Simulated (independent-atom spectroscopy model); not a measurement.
Simulated ion backscattering from a thin film (Rutherford cross sections with L'Ecuyer screening, mean atomic weights, no energy loss or resonances); ideal resolution, and atoms about as light as the ion give no peak. Conditions: 3 MeV ⁷Li ions, scattering angle 120°.

**Question.** Which composition gives this spectrum?

```
energy (keV)  relative intensity
        1500                 8.3
        2092                60.3
        2666               100.0
```

In this model the signal per atom, relative to the largest, is 0.0415 for the peak at 1500, 0.151 for the peak at 2092, 1.00 for the peak at 2666.

A. HfNiP
B. Hf₂NiP
C. HfNi₄P₂
D. Hf₄NiP

**Answer.** C. Assignments: 1500 P, 2092 Ni, 2666 Hf. Intensity over signal per atom gives P 8.3/0.0415 ≈ 200, Ni 60.3/0.151 ≈ 400, Hf 100.0/1.00 ≈ 100, in the ratio 2 : 4 : 1.
